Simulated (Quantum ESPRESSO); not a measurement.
Band energies of GeS$_{2}$ monolayer at +4 % uniaxial strain

```xyz
3
Lattice="3.5986 0.0000 0.0000 0.0000 3.4602 0.0000 0.0000 0.0000 15.8000" Properties=species:S:1:pos:R:3 pbc="T T T"
S      0.0000     1.7301    -1.4010
S      1.7993     0.0000     1.4010
Ge     0.0000     0.0000     0.0189
```

norm-conserving PBEsol (Quantum ESPRESSO, 78 Ry, without SOC); path ΓXSYΓS; energies in eV from the valence-band maximum.

```
k (1/Å)  point  band 9  band 10  band 11  band 12  band 13  band 14  band 15  band 16
-------  -----  ------  -------  -------  -------  -------  -------  -------  -------
0.00         Γ   -3.54    -3.13    -2.17    -0.73    -0.35     0.97     1.85     5.15
0.34             -4.35    -3.00    -2.41    -1.33    -0.25     1.70     3.08     4.61
0.79             -4.55    -3.19    -2.71    -1.90    -0.02     1.60     4.24     4.88
0.91         X   -4.56    -3.20    -2.70    -1.94     0.00     1.59     4.33     4.83
1.13             -4.43    -3.69    -3.03    -1.96    -0.45     2.19     4.23     4.90
1.56             -5.30    -3.58    -3.31    -2.64    -1.64     1.91     3.26     3.54
1.78         S   -5.33    -3.46    -3.21    -3.00    -1.80     1.86     2.99     3.23
1.98             -5.29    -3.72    -3.12    -2.75    -1.68     1.90     3.22     3.39
2.29             -4.64    -4.29    -2.92    -2.22    -1.13     2.15     3.74     4.22
2.69         Y   -4.63    -3.05    -2.97    -2.06    -0.30     1.14     4.34     4.56
3.02             -4.58    -3.16    -2.81    -1.67    -0.44     1.18     3.94     4.97
3.45             -3.52    -3.36    -2.16    -0.71    -0.49     1.01     2.15     5.21
3.56         Γ   -3.54    -3.13    -2.17    -0.73    -0.35     0.97     1.85     5.15
3.83             -3.95    -3.62    -2.20    -1.00    -0.65     1.74     2.78     4.97
4.10             -4.72    -3.94    -2.59    -1.64    -0.99     2.74     4.21     4.44
4.46             -5.27    -3.74    -3.16    -2.42    -1.45     2.10     3.59     3.81
4.82         S   -5.33    -3.46    -3.21    -3.00    -1.80     1.86     2.99     3.23
```

The PBEsol gap is indirect, 0.97 eV, from X to Γ; the smallest direct gap is 1.32 eV.

Spin-orbit splittings are left out.

Geometry strained from the cell relaxed with PBEsol, atoms relaxed again.

This is a model layer cut from the bulk structure; whether it is stable on its own was not checked.

Letters of k points follow the standard setting of the lattice, whose axes may be ordered differently from the printed cell.
